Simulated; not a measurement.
### Question
Li (dhcp (α-La type), P6_3/mmc) is relaxed with LDA (plane waves, PAW). What lattice parameters of the conventional cell result?

### Answer
a = 2.994 Å, c = 9.766 Å.

The workflow started from a Materials Project entry (that database holds measured and hypothetical structures alike); the Crystallography Open Database files this formula in space group No. 194, but the cells were not matched. It is not the phase usual at ambient conditions (space group No. 229). Symmetry was held in the LDA relaxation; its stability against distortions is not shown here. Axis ratios of metals converge slowly with the k-mesh, so a and c are less sure than the volume.

Potentials: the later of the program's two PAW sets.
